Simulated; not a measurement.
**Li$_{6}$Pb$_{3}$N, settings compared**

Run with:

```bash
dft run input.yaml --threads 1 --pin off --max-ram 2560MiB --backend cpu --events-out ev --progress --plain --runs-dir out
```

Input:

```yaml
crystal:
  lattice:
    - [0.0, 4.458581, 4.458581]
    - [4.458581, 0.0, 4.458581]
    - [4.458581, 4.458581, 0.0]
  atoms:
    - { symbol: Pb, position: [0.0, 0.0, 0.0] }
    - { symbol: Pb, position: [0.75, 0.75, 0.75] }
    - { symbol: Pb, position: [0.25, 0.25, 0.25] }
    - { symbol: "N", position: [0.5, 0.5, 0.5] }
    - { symbol: Li, position: [0.3176, 0.6824, 0.3176] }
    - { symbol: Li, position: [0.3176, 0.6824, 0.6824] }
    - { symbol: Li, position: [0.6824, 0.3176, 0.6824] }
    - { symbol: Li, position: [0.6824, 0.3176, 0.3176] }
    - { symbol: Li, position: [0.3176, 0.3176, 0.6824] }
    - { symbol: Li, position: [0.6824, 0.6824, 0.3176] }
  symmetry: { tolerance: 0.0003 }
kpoints:
  mp_grid: { grid: [4, 4, 4], shift: [0, 0, 0] }
magnetization:
  spin_polarized: false
scf:
  occupations: { method: cold, width: 0.0767 }
hamiltonian:
  pseudopotentials: { kind: paw }
  xc: pbe
basis:
  ecutwfc: 420
output:
  forces: true
  stress: true
  eigenvalues: true
```

Origin of the cell: a known structure type with other elements, at an estimated volume, so it need not be a known compound.

Output of this run (shortened):

```
Pseudopotentials: kind: paw
Pseudopotential: Pb, paw, valence charge 14, recommended cutoff 420 eV (normal), Pb.paw
Pseudopotential: N, paw, valence charge 5, recommended cutoff 420 eV (normal), N.paw
Pseudopotential: Li, paw, valence charge 3, recommended cutoff 420 eV (normal), Li.paw
Functional definition: PBE
  exchange = pbe_x(kappa = kappa, mu = beta*pi^2/3)
  correlation = pbe_c(beta = beta)
Crystal: 10 atoms, lattice volume = 177.264 Å³
Basis set: ecut = 420 eV, 3479 PW (Γ), exchange–correlation on 90×90×90 points (8 copies of the dense FFT grid, shifted against one another)
Bands: 43, of which v1, the nominal top of the filled ones, is band 33 counted from 1 (32 counted from 0)
Symmetry: 48 space group operations
Space group: Fm-3m (ITA 225), of the structure as read, at distance tolerance 1.7e-3 Å
[… 7 lines left out …]
Initial density: superposition of atomic densities (neutral atoms: chi_scale 0, normalization atom), corrected by the library's trained network
Functional: x = pbe(κ = 0.804, μ = 0.219515), c = pbe(β = 0.066725)
SCF iter   1: F=—  HF=-37331.223966 eV  Δρ=4.45e-3  dr2=1.25e-1  defer=7
SCF iter   2: F=—  HF=-37331.198598 eV  S|Δr|=    0.00e0  Δρ=1.91e-3  dr2=2.18e-2  defer=13
SCF iter   3: F=—  HF=-37331.195517 eV  S|Δr|=    0.00e0  Δρ=4.11e-4  dr2=4.75e-4  defer=5
SCF iter   4: F=—  HF=-37331.195682 eV  S|Δr|=    0.00e0  Δρ=1.41e-4  dr2=4.65e-5  defer=5
SCF iter   5: F=—  HF=-37331.195761 eV  S|Δr|=    0.00e0  Δρ=2.21e-5  dr2=1.02e-6  defer=5
SCF iter   6: F=-37331.195761 eV  HF=-37331.195761 eV  S|Δr|=    0.00e0  Δρ=4.53e-6  dr2=4.05e-8
SCF 1 converged in 6 iterations: F = -37331.195761 eV  dr2 = 4.05e-8
SCF converged after 6 iterations
Stability not checked: this state was not tested for a lower state beside it, because cold or Methfessel-Paxton smearing, or corrected tetrahedra, fill the levels in a way that the test cannot read (fill_not_monotonic; […]
Free energy (F): -37331.195761 eV
Harris-Foulkes:  -37331.195761 eV  (|F-HF|=4.58e-9)
Internal energy: -37331.188307 eV  (E = F + TS)
E sigma→0 (E₀):  -37331.193276 eV
Entropy (-TS):   -0.007454 eV (-0.745 meV/atom)
Fermi energy:    7.004802 eV
--- Per-component energies (eV) ---
  E_band       = -708.852962
  E_kinetic    = 1149.692627
  E_local      = -4533.800906  (includes V_loc(G=0)·N_el)
  E_nonlocal   = 898.931231
  E_hartree    = 1721.877983
  E_xc         = -790.677357
  E_vxc        = -562.249066  (∫ρ·V_xc dr)
  E_paw        = -31474.194164  (= ΣΔE_a)
  E_vpaw       = -1105.184697  (= ΣTr[D̂ρ^β])
  E_aug_tail   = 0.000366  (compensation charges beyond the density's cutoff)
  E_ewald      = -4303.018087
  E_smearing   = -0.007454  (= −TS)
  Σ components = -37331.195761   (vs F -37331.195761, Δ=0.00e0)
--- Forces (eV/Å), atoms counted from 1 ---
  atom   1  Pb    -0.000000     0.000000     0.000000
  atom   2  Pb     0.000000     0.000000    -0.000000
[… 3 lines left out …]
  atom   6  Li     3.436472     0.000000     0.000000
  atom   7  Li    -0.000000     3.436472    -0.000000
  atom   8  Li    -3.436472    -0.000000    -0.000000
  atom   9  Li    -0.000000    -0.000000    -3.436472
  atom  10  Li     0.000000     0.000000     3.436472
  max |Σ_I F_I| component: 1.78e-15 eV/Å
--- Stress (GPa, compression-positive) ---
       10.157508       0.000000       0.000000
       -0.000000      10.157508       0.000000
       -0.000000      -0.000000      10.157508
  P = ⅓ Tr σ = 10.1575 GPa (101.575 kbar)
```

The same input was run again with these changes:

1. `kpoints.mp_grid.grid` [4, 4, 4] → [5, 5, 5]; `kpoints.mp_grid.shift` [0, 0, 0] → [0.5, 0.5, 0.5]
2. `scf.algorithm` default → direct_min; `scf.occupations.method` cold → tetrahedron; `scf.occupations.width` 0.0767 → default
3. `scf.occupations.method` cold → fermi_dirac; `scf.occupations.width` 0.0767 → 0.005
4. `total_charge` default → 1; `scf.algorithm` default → direct_min

```csv
run,end,SCF iterations,P (GPa),max force component (eV/Å),gap on mesh (eV),moment (μB),ΔE(σ→0) (meV/atom)
base,converged,6,10.16,3.436,–,–,0
1,converged,7,10.15,3.441,–,–,6.48
2,input refused,0,–,–,–,–,–
3,converged,6,10.14,3.435,–,–,0.49
4,converged,11,–,3.500,none,–,–
```

Energies are compared only where functional, datasets, charge and starting cell are the same.

Caveats of the base run: no moments, though an odd count or open d shells may carry them; no spin-orbit coupling, though heavy elements are present; the k mesh is coarse if the cell is a metal.

Run 1: the k mesh keeps only part of the crystal's symmetry.
Run 4: charged cell with a uniform background, whose pressure depends on convention; no spin, though holes on the anions or broken bonds may carry moments.

Time of the base run: 4.4 s on 1 thread of Arm Neoverse V1, with other jobs on the host, peak memory 0.42 GiB, from the program's own first density.
